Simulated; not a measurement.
## One compound in many structure types

A short materials screen. Relaxing one composition in several structure types shows which are competitive, which pressure would favour, and how volume and gap change with structure.

The reference row is ZrO2, P2₁/c mP12. The reference is the lowest phase computed, which need not be the stable form in nature.

**Data**

Methods, by column: energy: r²SCAN, total energy at 0 K with the change to a 700 eV cutoff added (comparable within one formula alone); volume per atom: r²SCAN, relaxed cell; gap: r²SCAN.

The figures follow from the printed values by these rules: ΔE = E − E_ref; ΔV = V − V_ref; temperature scale ΔE/k_B = 11.605 K/meV × ΔE.

```tsv
crystal	E (eV/atom)	V (Å³/atom)	gap (eV)	ΔE (meV/atom)	ΔV (Å³/atom)	ΔE/k_B (K)
ZrO2, P2₁/c mP12, reference	−1779.413	11.81	4.16	0.0	0.00	0
ZrO2, fluorite	−1779.357	10.99	3.89	56.0	−0.82	650
ZrO2, brookite type, Pbca	−1779.353	13.35	4.37	60.0	1.54	700
ZrO2, Pca2₁ oP12	−1779.397	11.39	4.40	16.0	−0.42	190
```

Started from generated or typed cells, with no claim that the phase is known: ZrO2, brookite type, Pbca. Runs started from generated or typed cells of the structure named: ZrO2, P2₁/c mP12; ZrO2, fluorite. Known as high-temperature phases, here as static cells: ZrO2, fluorite. Dynamically unstable, with imaginary phonons beyond 50i cm⁻¹ at the level named: ZrO2, fluorite (r²SCAN). Spin–orbit coupling is left out unless named; it moves the gap of ZrO2, P2₁/c mP12, ZrO2, fluorite, ZrO2, brookite type, Pbca, ZrO2, Pca2₁ oP12 by under 0.05 eV.

**Worked example**

Arithmetic for ZrO2, brookite type, Pbca:

1. ΔE = 1000 × (−1779.353 − (−1779.413)) = 60.0 meV/atom
2. ΔV = 13.35 − 11.81 = 1.54 Å³/atom
3. ΔE/k_B: 11.605 × 60.0 = 700 K

**Result**

In order of ΔE, lowest first: ZrO2, P2₁/c mP12 (0.0 ± 5.0), ZrO2, Pca2₁ oP12 (16.0 ± 5.0), ZrO2, fluorite (56.0 ± 5.0) ≈ ZrO2, brookite type, Pbca (60.0 ± 5.0). The ± follows from allowances picked for this note (energy 0.004 eV/atom, 3 meV/atom on the figure itself), carried to first order and added in quadrature, each row's own inputs moving alone; ≈ joins neighbours closer than their two ± added in quadrature.

Denser than the reference, so favoured by pressure; with fixed volumes the enthalpies cross at P ≈ 0.1602 ΔE/|ΔV|: ZrO2, Pca2₁ oP12 0.1602 × 16.0/0.42 = 6.1 GPa, ZrO2, fluorite 0.1602 × 56.0/0.82 = 11 GPa. Each is against the reference alone, so another phase may come first, and differences in compressibility move them.

**Caveats**

Vibrational free energy is left out, and phases that were not computed could lie lower. Rows are a sample of the computed phases of this formula. Limits of the draw: a spread of over 30 meV/atom, none over 0.9 eV/atom above the reference, within 8 meV/atom of the lowest or within 3 meV/atom of a neighbour. As a rule kept out of such tables: 4f compounds, open-shell compounds run without a Hubbard term, cells close to a higher symmetry, and runs set to a pressure or over 12 % in volume from the crystal's fullest run.
